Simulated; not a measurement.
The relaxed structure here is a generated cell of TiAl: the first start was made by placing the elements on the sites of a structure type, and the end was not matched to a known phase here, so it may be hypothetical. Known forms of TiAl include space group No. 123.

One stationary structure of TiAl. Space group Pnma (No. 62). These are PBEsol (plane waves to 420 eV, PAW, scalar-relativistic) values and carry that method's errors.

```cif
data_Al4Ti4
_chemical_formula_sum 'Ti4 Al4'
_space_group_name_H-M_alt 'P 1'
_space_group_IT_number 1
_cell_length_a 6.64032
_cell_length_b 3.83740
_cell_length_c 5.26409
_cell_angle_alpha 90.000
_cell_angle_beta 90.000
_cell_angle_gamma 90.000
loop_
_space_group_symop_operation_xyz
  'x, y, z'
loop_
_atom_site_label
_atom_site_type_symbol
_atom_site_fract_x
_atom_site_fract_y
_atom_site_fract_z
_atom_site_occupancy
Ti1 Ti 0.32608 0.75000 0.62892 1
Ti2 Ti 0.82608 0.75000 0.87108 1
Ti3 Ti 0.67392 0.25000 0.37108 1
Ti4 Ti 0.17392 0.25000 0.12892 1
Al1 Al 0.45593 0.75000 0.14771 1
Al2 Al 0.95593 0.75000 0.35229 1
Al3 Al 0.54407 0.25000 0.85229 1
Al4 Al 0.04407 0.25000 0.64771 1
```

For TiAl, the volume per atom is 16.77 Å³ and the density comes out as 3.71 g/cm³. The band gap is no gap (metallic). The density of states at the Fermi level comes out as about 1.0 states/eV/atom (0.05 eV Fermi–Dirac broadening, 7×12×9 k-mesh) and the shortest distances comes out as Al–Al 2.54 Å; Al–Ti 2.68 Å; Ti–Ti 3.30 Å. The k-mesh is 7×12×9.

Band energies at high-symmetry points (eV from the Fermi level; labels of this space group; no spin-orbit coupling), from −5 eV up to about 0.8 eV:

| point | energies |
|---|---|
| Γ | -4.29 -3.90 -2.35 -2.03 -1.83 -1.16 -1.11 -1.06 -0.31 0.04 0.17 0.28 0.45 0.52 |
| X | -3.67 -3.67 -2.47 -2.47 -1.07 -1.07 -0.73 -0.73 -0.57 -0.57 0.03 0.03 0.29 0.29 |
| S | -1.57 -1.57 -1.57 -1.57 -1.15 -1.15 -1.15 -1.15 -0.63 -0.63 -0.63 -0.63 |
| Y | -4.68 -4.68 -2.17 -2.17 -1.81 -1.81 -1.01 -1.01 -0.69 -0.69 -0.62 -0.62 -0.41 -0.41 |
| Z | -4.17 -4.17 -3.05 -3.05 -1.00 -1.00 -0.93 -0.93 -0.30 -0.30 0.16 0.16 0.54 0.54 |
| U | -1.63 -1.63 -0.94 -0.94 -0.76 -0.76 -0.58 -0.58 0.09 0.09 0.15 0.15 |
| R | -2.84 -2.84 -2.84 -2.84 -0.61 -0.61 -0.61 -0.61 -0.36 -0.36 -0.36 -0.36 |
| T | -2.91 -2.91 -1.92 -1.92 -1.52 -1.52 -1.02 -1.02 0.36 0.36 0.42 0.42 0.84 0.84 |

The run was not spin-polarised, so magnetism was not tested.

The run could not lose the symmetry of its start, so the end can be a saddle point.
